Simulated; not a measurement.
K:
```xyz
3
Lattice="2.2427 1.2948 11.0797 -2.2427 1.2948 11.0797 0.0000 -2.5897 11.0797" Properties=species:S:1:pos:R:3 pbc="T T T"
K      0.0000     0.0000     0.0000
K      0.0000     0.0000    25.8528
K      0.0000     0.0000     7.3864
```

Relaxed with LDA. Special points in fractions of this cell's reciprocal vectors: Γ (0.000, 0.000, 0.000); T (0.500, 0.500, 0.500); H2 (0.824, 0.176, 0.500); H0 (0.500, -0.176, 0.176); L (0.500, 0.000, 0.000); S0 (0.338, -0.338, 0.000); S2 (0.662, 0.000, 0.338); F (0.500, 0.000, 0.500).

### Question
List the band energies nearest the Fermi level at these points for the unnamed program at the LDA level (PAW).

### Answer
In eV from the Fermi level; about four levels below and three above (degenerate sets whole), none deeper than 8.9 eV; points with the same levels are listed once.

```json
[
 {"k": "Γ", "below": "-2.38 -1.03 -1.03", "above": "1.99 2.00 4.06 4.06"},
 {"k": "T", "below": "-2.02 -2.02", "above": "0.22 0.61 3.40"},
 {"k": "H2", "below": "–", "above": "0.91 0.96 1.01"},
 {"k": "L", "below": "–", "above": "0.13 0.30 0.66"},
 {"k": "S0", "below": "–", "above": "0.89 0.95 0.98"},
 {"k": "F", "below": "–", "above": "0.25 0.34 0.48"}
]
```

Space group R-3m (9R (Sm type)). The workflow started from a Materials Project entry (that database holds measured and hypothetical structures alike); the Crystallography Open Database copy checked does not list it. It is not the phase usual at ambient conditions (space group No. 229). The LDA relaxation kept the symmetry of its start; its stability against distortions is not shown here.

Potentials: the later of the program's two PAW sets.
